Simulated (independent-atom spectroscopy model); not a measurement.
Calculated by the mixture rule from the Elam, Ravel and Sieber tables (narrow beam). Densities come from database cells, mostly DFT-relaxed, and some compounds are hypothetical. Photon energy 20 keV.

Q: Which material comes closest to a target of 0.064 for narrow-beam half-value layer (mm)?
A. Li₂CoNi₃O₈ (4.57 g/cm³)
B. Ce₂Si₃Ni (6.097 g/cm³)
C. Sm₃AlC (6.446 g/cm³)
D. LiHoW₂O₈ (7.311 g/cm³)
E. Mn₂Cu₁₀Sb₄S₁₃ (4.8 g/cm³)
F. Er₆Co₂Sn (9.445 g/cm³)

A: E. The values are Er₆Co₂Sn 0.0157; LiHoW₂O₈ 0.0195; Sm₃AlC 0.0289; Ce₂Si₃Ni 0.0417; Mn₂Cu₁₀Sb₄S₁₃ 0.0630; Li₂CoNi₃O₈ 0.0769.
